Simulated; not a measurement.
## How far is this MgSn2O3 from the hull?

All numbers below come from DFT PBE, scalar-relativistic, plane waves, PAW. Settings: cutoff 420 eV, Γ-centred meshes spaced at most about 0.3 Å⁻¹ (2π included), Gaussian smearing. No spin polarisation.

Formation energies are uncorrected and refer to the elements' standard structures at the same level (O₂ as a molecule). The references include grey tin.

Temperature and zero-point effects are left out. Weakly bound directions are ill-defined at this level, which has no dispersion term (SnO P4/nmm).

The competitors are the elements and 15 reference phases of this chemical system (from databases or known types, among them Mg15Sn, Mg2Sn, Mg2SnO4, Mg3Sn, Mg9Sn5, MgO, MgO2, MgSn), relaxed at the same level; other known phases may be missing.

The candidate was reached from: Er2AlCo3 type (R-3m).

```
Mg Sn O
1.0
     2.95062    1.70354    3.02078
    -2.95062    1.70354    3.02078
     0.00000   -3.40708    3.02078
Mg Sn O
1 2 3
Cartesian
  0.0000 0.0000 0.0000
  0.0000 0.0000 6.2024
  0.0000 0.0000 2.8600
  -1.4753 0.8518 1.5104
  1.4753 0.8518 1.5104
  0.0000 -1.7035 1.5104
```

The lowest competing mixture at this composition:

```
phase       space group             source  share of atoms  ΔE_f (eV/atom)
  MgO   Fm-3m (No. 225)  Materials Project          0.3333          -2.685
  SnO  P4/nmm (No. 129)                COD          0.6667          -1.261
```

Question: What are the hull's energy here, the candidate's formation energy and its margin?

Answer: The hull lies at -1.736 eV/atom, the weighted sum of the last column. The candidate has -1.445 eV/atom, which is 0.29 eV/atom above it. The candidate matches no cell in the subsets of the Crystallography Open Database and the Materials Project at hand. The margin is far too high for a likely synthesis.
